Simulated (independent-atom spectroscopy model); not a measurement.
Calculated: specular X-ray reflectivity by Parratt recursion with Névot-Croce roughness and Henke factors; no beam divergence or background; θ is the grazing angle of incidence, not 2θ. Photon energy 8047.8 eV (λ = 1.5406 Å).

Problem. A film of SnO₂ lies on SrTiO₃ (density 5.12 g/cm³, roughness 0.53 nm). What thickness, density and surface roughness give this curve?

```tsv
θ (°)	log₁₀ R
0.08	-0.02
0.11	-0.02
0.14	-0.03
0.17	-0.04
0.2	-0.05
0.23	-0.06
0.26	-0.08
0.29	-0.10
0.32	-0.15
0.35	-0.28
0.38	-0.73
0.41	-0.90
0.44	-1.23
0.47	-1.52
0.5	-1.48
0.53	-1.70
0.56	-2.06
0.59	-2.01
0.62	-2.00
0.65	-2.26
0.68	-2.57
0.71	-2.47
0.74	-2.43
0.77	-2.65
0.8	-2.98
0.83	-2.93
0.86	-2.82
0.89	-2.95
0.92	-3.30
0.95	-3.41
0.98	-3.22
1.01	-3.23
1.04	-3.50
1.07	-3.84
1.1	-3.68
1.13	-3.55
1.16	-3.68
1.19	-4.07
1.22	-4.20
1.25	-3.95
```

Solution. The curve was made with thickness 30.7 nm, density 6.88 g/cm³ and roughness 0.74 nm. In a fit the fringe spacing fixes the thickness, the fringe contrast, and the critical angle where the film's is the higher one, the density, and the decay at high angle the roughness. Three successive clear minima on this grid, from 0.95° to 1.22°, give λ/(2Δsin θ) ≈ 33 nm without a refraction correction.
